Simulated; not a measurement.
**Settings compared: Mn$_{3}$SiGe**

The command:

```bash
dft run input.yaml --threads 1 --pin off --max-ram 2560MiB --backend cpu --events-out ev --progress --plain --runs-dir out
```

Input:

```yaml
crystal:
  lattice:
    - [0.0, 5.563192, 0.0]
    - [5.563192, 0.0, 0.0]
    - [2.781596, 2.781596, -4.17136]
  atoms:
    - { symbol: Ge, position: [0.75, 0.25, 0.5] }
    - { symbol: Ge, position: [0.25, 0.75, 0.5] }
    - { symbol: Mn, position: [0.7, 0.2, 0.0] }
    - { symbol: Mn, position: [0.2, 0.3, 0.0] }
    - { symbol: Mn, position: [0.3, 0.8, 0.0] }
    - { symbol: Mn, position: [0.8, 0.7, 0.0] }
    - { symbol: Si, position: [0.0, 0.0, 0.0] }
    - { symbol: Si, position: [0.5, 0.5, 0.0] }
    - { symbol: Mn, position: [0.25, 0.25, 0.5] }
    - { symbol: Mn, position: [0.75, 0.75, 0.5] }
  symmetry: { tolerance: 0.0003 }
kpoints:
  mp_grid: { grid: [4, 4, 4], shift: [0, 0, 0] }
magnetization:
  spin_polarized: false
scf:
  occupations: { method: fermi_dirac }
hamiltonian:
  pseudopotentials: { kind: paw }
  xc: pbe
basis:
  ecutwfc: 420
output:
  forces: true
  stress: true
  eigenvalues: true
  write_density: true
  write_potential: true
  elf: true
  volumetric_format: npy
```

Origin of the cell: a known structure type with other elements, at an estimated volume, so it need not be a known compound.

The smearing width isn't typed, so it takes its default of 0.1 eV.

Output of this run (shortened):

```
SCF iter   1: F=—  HF=-33246.637536 eV  Δρ=1.77e-2  dr2=4.92e-1
SCF iter   2: F=—  HF=-33246.625332 eV  Δρ=7.91e-3  dr2=1.03e-1
SCF iter   3: F=—  HF=-33246.622783 eV  Δρ=2.75e-3  dr2=1.36e-2
SCF iter   4: F=—  HF=-33246.622587 eV  Δρ=3.90e-4  dr2=1.30e-4
SCF iter   5: F=—  HF=-33246.622563 eV  Δρ=1.35e-4  dr2=2.09e-5
SCF iter   6: F=—  HF=-33246.622550 eV  Δρ=5.51e-5  dr2=4.11e-6
SCF iter   7: F=—  HF=-33246.622550 eV  Δρ=2.10e-5  dr2=6.70e-7
SCF iter   8: F=-33246.622550 eV  HF=-33246.622550 eV  Δρ=6.81e-6  dr2=3.88e-8
SCF 1 converged in 8 iterations: F = -33246.622550 eV  dr2 = 3.88e-8
SCF converged after 8 iterations
Free energy (F): -33246.622550 eV
Harris-Foulkes:  -33246.622550 eV  (|F-HF|=2.54e-8)
Internal energy: -33246.057363 eV  (E = F + TS)
E sigma→0 (E₀):  -33246.339956 eV
Entropy (-TS):   -0.565187 eV (-56.519 meV/atom)
Fermi energy:    15.243411 eV
--- Per-component energies (eV) ---
  E_band       = -1402.654386
  E_kinetic    = 2190.248842
  E_local      = -15616.190251  (includes V_loc(G=0)·N_el)
  E_nonlocal   = 2345.284498
  E_hartree    = 6616.297713
  E_xc         = -959.542085
  E_vxc        = -1116.983928  (∫ρ·V_xc dr)
  E_paw        = -12872.754366  (= ΣΔE_a)
  E_vpaw       = -2437.602428  (= ΣTr[D̂ρ^β])
  E_aug_tail   = 0.000532  (compensation charges beyond the density's cutoff)
  E_ewald      = -14949.402247
  E_smearing   = -0.565187  (= −TS)
  Σ components = -33246.622550   (vs F -33246.622550, Δ=0.00e0)
--- Forces (eV/Å), atoms counted from 1 ---
  atom   1  Ge     0.000000     0.000000     0.000000
  atom   2  Ge     0.000000     0.000000     0.000000
  atom   3  Mn    -1.599642    -1.599642     0.000000
[… 2 lines left out …]
  atom   6  Mn    -1.599642     1.599642     0.000000
  atom   7  Si    -0.000000    -0.000000     0.000000
  atom   8  Si    -0.000000     0.000000     0.000000
  atom   9  Mn     0.000000     0.000000    -0.000000
  atom  10  Mn     0.000000     0.000000     0.000000
  max |Σ_I F_I| component: 0.0 eV/Å
--- Stress (GPa, compression-positive) ---
       22.414139       0.000000       0.000000
        0.000000      22.414139       0.000000
        0.000000       0.000000       3.975353
  P = ⅓ Tr σ = 16.2679 GPa (162.679 kbar)
```

The same input was run again with these changes:

1. `scf.occupations.width` default → 0.2; `hamiltonian.dispersion` default → d3bj
2. `scf.lower_state_search` default → "off"; `basis.ecutwfc` 420 → "29.4 Ry"; `kpoints.mp_grid.grid` [4, 4, 4] → [3, 3, 3]
3. `kpoints.mp_grid.shift` [0, 0, 0] → [0.5, 0.5, 0.5]
4. `magnetization` { spin_polarized: false } → { spin_polarized: true } (starts: small); `accuracy` default → medium; `hamiltonian.hubbard` default → { sites: [{ species: Mn, l: d, u_eff: 2.0 }], double_counting: amf }; typed moments: Ge1 0.2, Ge2 0.2, Mn3 0.2, Mn4 0.2, Mn5 0.2, Mn6 0.2, Si7 0.2, Si8 0.2, Mn9 0.2, Mn10 0.2

```csv
run,end,SCF iterations,P (GPa),max force component (eV/Å),moment (μB),ΔE(σ→0) (meV/atom)
base,converged,8,16.27,1.600,–,0
1,converged,8,12.39,1.568,–,–
2,converged,8,16.23,1.613,–,-2.11
3,converged,8,16.25,1.611,–,-0.66
4,cut by time,46,–,–,–,–
```

Energies are compared only where functional, datasets, charge and starting cell are the same.

Not properties of the system: run 1 (too coarse or loose: `scf.occupations.width` = 0.2).

Caveats of the base run: no spin polarisation, so a magnetic state may lie lower; the k mesh is coarse if the cell is a metal.

Run 1: wide smearing.
Run 2: the cutoff lies below the datasets' advice.
Run 3: the k mesh keeps only part of the crystal's symmetry.

The base run ran for 12 s on 1 thread of Arm Neoverse V1 (shared host), peak memory 0.45 GiB, from the program's own first density.
